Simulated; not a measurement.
The relaxed structure here is a generated cell of Te2Mo: the first start was made by placing the elements on the sites of a structure type, and the end was not matched to a known phase here, so it may be hypothetical. Known forms of Te2Mo include space group No. 194.

The end point of a relaxation of Te2Mo. Space group Cmce (No. 64). Computed with r2SCAN (plane waves to 500 eV, PAW, scalar-relativistic).

```xyz
12
Lattice="6.4429 -3.2860 0.0000 6.4429 3.2860 0.0000 0.0000 0.0000 6.5822" Properties=species:S:1:pos:R:3 pbc="T T T"
Mo    11.4336     0.0000     0.0000
Mo     4.9907     0.0000     3.2911
Mo     1.4523     0.0000     0.0000
Mo     7.8952     0.0000     3.2911
Te     6.4429    -2.2348     4.3952
Te     6.4429     2.2348     2.1870
Te     6.4429    -1.0513     1.1041
Te     6.4429     1.0513     5.4781
Te     3.2215    -1.5534     4.9366
Te     3.2215     1.5534     1.6455
Te     9.6644     1.5534     1.6455
Te     9.6644    -1.5534     4.9366
```

```json
{
  "volume_per_atom": "23.23 Å³",
  "band_gap": "zero (metallic)",
  "Density of states at the Fermi level": "about 0.61 states/eV/atom (0.05 eV Fermi–Dirac broadening, 7×7×6 k-mesh)",
  "shortest_distances": "Mo–Te 2.83 Å; Mo–Mo 2.90 Å; Te–Te 3.05 Å",
  "k-mesh": "7×7×6"
}
```

Band energies at high-symmetry points (eV from the Fermi level; labels of this space group; no spin-orbit coupling), from −5 eV up to the highest band kept, which lies at a different energy at each point (levels above the end of a list are left out, not absent):

```csv
point,energies
Γ,-3.87 -3.70 -3.52 -3.27 -2.86 -2.20 -1.81 -1.66 -1.66 -1.58 -1.55 -1.48 -1.48 -0.86 -0.74 -0.72 -0.50 -0.46 0.06 0.18 0.67 0.86 0.91 0.99 1.73 1.90 1.93 2.34 2.36 2.63 2.69 2.81 3.35 3.44 3.50
Y,-4.94 -4.74 -3.90 -3.80 -3.26 -3.07 -2.48 -1.70 -1.64 -1.61 -1.44 -1.38 -1.35 -1.32 -1.00 -0.50 -0.50 -0.38 0.14 1.02 1.27 1.32 1.32 1.68 1.77 1.90 2.05 2.16 2.36 2.64 2.69 2.86 2.89 3.06 3.59
F0,-4.67 -4.63 -4.40 -4.25 -4.10 -4.02 -3.73 -3.64 -2.88 -2.69 -2.20 -2.19 -1.84 -1.76 -1.42 -1.26 -1.23 -1.09 -0.60 -0.15 -0.06 0.27 0.33 0.51 0.63 0.79 1.14 1.31 1.46 1.63 1.81 2.46 2.49 2.83 2.84 2.88 3.12
Δ0,-4.67 -4.63 -4.40 -4.25 -4.10 -4.02 -3.73 -3.64 -2.88 -2.69 -2.20 -2.19 -1.84 -1.76 -1.42 -1.26 -1.23 -1.09 -0.60 -0.15 -0.06 0.27 0.33 0.51 0.63 0.79 1.14 1.31 1.46 1.63 1.81 2.46 2.49 2.83 2.84 2.88 3.12
Z,-4.34 -4.34 -4.17 -4.17 -3.73 -3.73 -2.48 -2.48 -2.18 -2.18 -1.88 -1.88 -1.46 -1.46 -1.36 -1.36 -0.47 -0.47 -0.47 -0.47 0.29 0.29 0.30 0.30 0.55 0.55 1.50 1.50 2.05 2.05 2.70 2.70 2.71 2.71 2.90 2.90
B0,-4.61 -4.61 -4.25 -4.25 -4.12 -4.12 -3.92 -3.92 -3.84 -3.84 -2.83 -2.83 -2.61 -2.61 -1.92 -1.92 -1.59 -1.59 -1.47 -1.47 -0.72 -0.72 0.11 0.11 0.45 0.45 1.06 1.06 1.51 1.51 2.25 2.25 2.46 2.46 2.58 2.58 3.00 3.00
G0,-4.61 -4.61 -4.25 -4.25 -4.12 -4.12 -3.92 -3.92 -3.84 -3.84 -2.83 -2.83 -2.61 -2.61 -1.92 -1.92 -1.59 -1.59 -1.47 -1.47 -0.72 -0.72 0.11 0.11 0.45 0.45 1.06 1.06 1.51 1.51 2.25 2.25 2.46 2.46 2.58 2.58 3.00 3.00
T,-4.95 -4.95 -4.37 -4.37 -3.95 -3.95 -3.93 -3.93 -3.67 -3.67 -2.64 -2.64 -2.00 -2.00 -1.91 -1.91 -1.33 -1.33 -1.21 -1.21 0.07 0.07 0.47 0.47 0.48 0.48 1.00 1.00 1.38 1.38 1.85 1.85 2.19 2.19 2.60 2.60 2.74 2.74
```

The run was not spin-polarised, so magnetic states were not tried.

The run could not lose the symmetry of its start: the end is stationary, and may be a saddle point rather than a minimum.
